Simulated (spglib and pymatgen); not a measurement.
## C in R-3m

Space group R-3m, hexagonal axes (No. 166); a = 2.456 Å, b = 2.456 Å, c = 54.715 Å, α = 90.00°, β = 90.00°, γ = 120.00°

```json
[
 {"atom": "C", "site": "6c", "symmetry": "3m", "x": "0.0000", "y": "0.0000", "z": "0.0316"},
 {"atom": "C", "site": "6c", "symmetry": "3m", "x": "0.0000", "y": "0.0000", "z": "0.0945"},
 {"atom": "C", "site": "6c", "symmetry": "3m", "x": "0.0000", "y": "0.0000", "z": "0.2388"},
 {"atom": "C", "site": "6c", "symmetry": "3m", "x": "0.0000", "y": "0.0000", "z": "0.3649"}
]
```

Problem. Describe the stacking of atomic layers parallel to (001) and the surface mesh of an ideal cut.

Solution. Surface mesh 2.456 Å × 2.456 Å, angle 120.0°, area 5.22 Å². The stacking repeats (up to a lateral shift) every 18.238 Å. Layers (atoms within 0.1 Å grouped), per mesh:

```
layer  height (Å)  atoms  gap to next (Å)
-----  ----------  -----  ---------------
1            0.00     C2             3.44
2            3.44     C2             3.46
3            6.90     C2             3.44
4           10.34     C2             7.90
```

Structure: Materials Project mp-569416, relaxed with DFT. Analysis: spglib and pymatgen, 0.01 Å.
